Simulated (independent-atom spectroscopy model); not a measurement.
Calculated: angle-resolved photoelectron peak ratio of a uniform film on a substrate, with effective attenuation lengths from TPP-2M inelastic mean free paths (nominal band gaps) corrected for elastic scattering by the single-scattering albedo, Dirac-Hartree-Slater cross sections, magic-angle geometry in the dipole approximation. Angles are from the surface normal. Film Nb (7.98 g/cm³) on Si (2.33 g/cm³), photon energy 1253.6 eV, peaks Nb 3d5/2 (film) and Si 2s (substrate).

Attenuation lengths: 1.54 nm for the film peak in the film, 1.61 nm for the substrate peak in the film and 2.33 nm in the substrate.

Task: The model is R = R∞·[1 − exp(−d/(L_f cos θ))]/exp(−d/(L_s cos θ)), with L_f and L_s the lengths of the film and substrate peaks in the film, and R∞ = 3.931 the ratio of the two bulk signals. How thick is the film?

```tsv
emission angle (°)	film/substrate ratio
0	27.0
10	28.0
20	31.4
30	38.6
40	53.9
45	68.3
50	92.5
55	138
```

Result: d = 3.3 nm. At normal emission 1 − exp(−d/L_f) = 0.882 and exp(−d/L_s) = 0.128, which gives R ≈ 27.0.
